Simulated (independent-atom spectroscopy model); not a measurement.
Simulated for a thin foil from relativistic binary-encounter-Bethe cross sections with tabulated yields, Coster-Kronig feeding and branching; no absorption or detector response. Only a fixed set of main lines is modelled (Kα, Kβ; from Sc Lℓ, Lη, Lα, Lβ1-4,6,15, Lγ1-3; from Gd Mα and Mβ, which are rough), and Siegbahn partners within 80 eV are merged at their weighted mean. Lines under 0.5 % are left out. Conditions: 200 keV beam, spectrum up to 10 keV.

Q: Which composition gives this spectrum?

```csv
energy (keV),relative intensity
1.293,4.3
1.339,1.6
1.481,99.8
1.523,0.50
1.526,42.9
1.598,5.8
1.686,3.9
1.762,1.5
1.909,39.3
1.922,100.0
1.977,12.0
1.996,42.6
2.035,0.61
2.068,6.3
2.078,0.51
2.347,0.87
7.822,1.2
8.904,24.4
```

In this model the signal per atom, relative to the largest, is 0.635 for the peak at 1.481, 0.636 for the peak at 1.922, 1.00 for the peak at 1.909.

A. Y₂OsBr
B. Y₂Os₃Br₄
C. Y₂Os₃Br₆
D. Y₄OsBr₄

A: D. Assignments: 1.293 Br Lℓ, 1.339 Br Lη, 1.481 Br Lα1,2, 1.523 Br Lβ6, 1.526 Br Lβ1, 1.598 Br Lβ3,4, 1.686 Y Lℓ, 1.762 Y Lη, 1.909 Os Mα1,2, 1.922 Y Lα1,2, 1.977 Os Mβ, 1.996 Y Lβ1, 2.035 Y Lβ6, 2.068 Y Lβ3,4, 2.078 Y Lβ2,15, 2.347 Y Lγ2,3, 7.822 Os Lℓ, 8.904 Os Lα1,2. Intensity over signal per atom gives Br 99.8/0.635 ≈ 160, Y 100.0/0.636 ≈ 160, Os 39.3/1.00 ≈ 39, in the ratio 4 : 4 : 1.
